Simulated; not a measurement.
NbIr:
```xyz
2
Lattice="2.8720 0.0000 0.0000 0.0000 2.8720 0.0000 0.0000 0.0000 3.8931" Properties=species:S:1:pos:R:3 pbc="T T T"
Ir     0.0000     0.0000     0.0000
Nb     1.4360     1.4360     1.9465
```

This is the PBE-relaxed structure.

Task: All from PBE (plane waves, PAW), unless another level is named. Predict the formation energy from the elements (no fitted shifts).

Result: -0.54 eV/atom.

Task: Predict the density of states at the Fermi level.

Result: 0.81 states/eV per atom (mean over ±0.08 eV).

Space group P4/mmm (L1₀ or tetragonal B2). The workflow started from an entry of the Crystallography Open Database (COD). Its standing as an ambient phase is unchecked. The cell was relaxed with PBE under the symmetry of its start; its stability against distortions is not shown here. No spin polarisation was allowed. The references are the lowest solids computed at this level, not always the standard phases. Spin–orbit coupling is left out wherever it is not named.

Potentials: the later of the program's two PAW sets.
